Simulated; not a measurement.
YIn:
Space group Pm-3m (No. 221); a = 3.7068 Å, b = 3.7068 Å, c = 3.7068 Å, α = 90.00°, β = 90.00°, γ = 90.00°

| atom | site | symmetry | x | y | z |
|---|---|---|---|---|---|
| In | 1a | m-3m | 0.0000 | 0.0000 | 0.0000 |
| Y | 1b | m-3m | 0.5000 | 0.5000 | 0.5000 |

Relaxed with PBEsol.

Question: Decompose the optical modes at the zone centre into irreducible representations, and say which are infrared and Raman allowed.

Answer: Point group m-3m: Γ_opt = T1u. Infrared: T1u. Raman: none.

Question: Assign frequencies (DFPT, PBEsol in a plane-wave PAW code).

Answer: T1u 134 cm⁻¹.

The workflow started from an entry of the Crystallography Open Database (COD). Whether it is the stable phase at ambient conditions was not checked. The cell was relaxed with PBEsol under the symmetry of its start; of distortions, only those at the zone centre were tested. The run is not spin-polarised. As this level gives no gap, phonon frequencies hold no LO–TO term and depend on the k-mesh and smearing (Fermi–Dirac, 0.1 eV here).

Potentials: the later of the program's two PAW sets.
